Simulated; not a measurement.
SiC in space group P6_222 (No. 180; Si on 3d, C on 3c) under volume change, DFT-PBE with PAW potentials, shape and atoms relaxed at each volume.

```csv
V (Å³/atom),E − E(relaxed) (meV/atom),P (GPa),gap on the k-mesh (eV)
8.827,(withheld),(withheld),(withheld)
9.118,26.5,15.38,0.76
9.409,6.3,7.12,0.82
9.700,0.0,0.01,0.87
9.991,5.7,-6.11,0.91
10.282,(withheld),(withheld),(withheld)
10.573,46.5,-15.89,0.98
```

Question: Some entries are withheld; supply them.

Answer: 
- 10.282, E − E(relaxed) (meV/atom): 21.7
- 10.282, P (GPa): -11.37
- 10.282, gap on the k-mesh (eV): 0.95
- 8.827, E − E(relaxed) (meV/atom): 63.0
- 8.827, P (GPa): 24.95
- 8.827, gap on the k-mesh (eV): 0.70

Question: What does a third-order Birch–Murnaghan fit give for V₀, B₀ and B′?

Answer: V₀ = 9.70 Å³/atom, B₀ = 219 GPa, B′ = 4.0.

Question: How does the gap respond to pressure near equilibrium?

Answer: dE_g/d ln V ≈ 1.5 eV, so dE_g/dP = −(dE_g/d ln V)/B₀ ≈ -7.0 meV/GPa (for the gap sampled on this mesh).

The start of the workflow was typed in or built on a structure type; neither database checked (COD, Materials Project) lists it. It is not the phase usual at ambient conditions (space group No. 186, 216). The PBE relaxation kept the symmetry of its start; its stability against distortions is not shown here. Its formation energy is positive at this level, so the cell may be metastable or incomplete.

Potentials: the later of the program's two PAW sets.
